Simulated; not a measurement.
A starting guess for InSb:

```xyz
2
Lattice="3.9749 0.0000 0.0000 -1.9875 3.4424 0.0000 0.0000 0.0000 3.8793" Properties=species:S:1:pos:R:3 pbc="T T T"
In     0.0000     0.0000     0.0000
Sb     1.9875     1.1475     1.9397
```

**Question.** What pressure does the unnamed program at the PBE level (PAW) find here?

**Answer.** 5.6 GPa.

**Question.** Cell and atoms are relaxed under the start's symmetry. What changes?

**Answer.** The volume grows by 14.0 % and the energy changes by -61 meV/atom; space group P-6m2. Structure at the end of this first relaxation, on a coarse k-mesh:
```xyz
2
Lattice="4.3199 0.0000 0.0000 -2.1600 3.7412 0.0000 0.0000 0.0000 3.7432" Properties=species:S:1:pos:R:3 pbc="T T T"
In     0.0000     0.0000     0.0000
Sb     2.1600     1.2471     1.8716
```

The cell is a constructed one: a structure type filled with these elements; neither database checked (COD, Materials Project) lists it. It is not the phase usual at ambient conditions (space group No. 216). The PBE relaxation kept the symmetry of its start; its stability against distortions is not shown here. Scalar-relativistic: spin–orbit coupling is off unless named, which matters more the heavier the elements.

Potentials: the later of the program's two PAW sets.
